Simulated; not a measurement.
# CsCl-type FrBr

Level of theory: DFT, PBEsol, scalar-relativistic, no spin polarisation; plane waves to 600 eV with PAW datasets, Γ-centred 8×8×8 mesh, 0.05 eV Gaussian smearing. The datasets are the program's generated set soft_2.

```
Fr Br
1.0
     4.43535    0.00000    0.00000
     0.00000    4.43535    0.00000
     0.00000    0.00000    4.43535
Fr Br
1 1
Cartesian
  0.0000 0.0000 0.0000
  2.2177 2.2177 2.2177
```

This is a trial structure made by placing the elements on a prototype's sites, so it needn't be the stable form.

At this volume the pressure is -1.0 GPa; it isn't quite the equilibrium of this level of theory.

Path: Γ–X–M–Γ–R–X | R–M, with Γ = (0.000, 0.000, 0.000), X = (0.000, 0.500, 0.000), M = (0.500, 0.500, 0.000), R = (0.500, 0.500, 0.500) in reciprocal vectors of the calculation's cell.

Question: Is it a metal or an insulator, and if it has a gap, where are the band edges on this path?

Answer: An insulator with a gap of 3.61 eV on the path, the valence band topping at Γ and the conduction band bottoming at Γ; the smallest direct gap is 3.61 eV.

Levels between -6 and 6 eV from the Fermi level at the path's named points:
```tsv
point	below E_F (eV)	above E_F (eV)
Γ	-1.80 -1.80 -1.80	1.80 3.12 3.12
X	-3.08 -2.02 -2.02	4.17 4.78 5.78 5.89
M	-2.23 -2.23 -1.86	3.12 3.56 5.54 5.54
R	-2.86 -2.86 -2.86
```

Formal charges Fr⁺, Br⁻ balance and leave closed shells on every ion, so a band insulator is expected, and the gap is 3.61 eV.

Within 0.6 eV of the edges the projected states are 97 % Br 4p at the top of the valence band and 75 % Fr 7s at the bottom of the conduction band. The lowest excitation takes an electron from Br back to Fr, as in ionic insulators.

Semilocal functionals underestimate band gaps, commonly by a third or more. Scalar-relativistic only: spin–orbit splittings of the heavy atoms' levels are missing.

Time and hardware: the PBEsol single point behind this (2 atoms in its input) took 8.5 s of wall time on 4 threads (processor not recorded). The program was a development build.
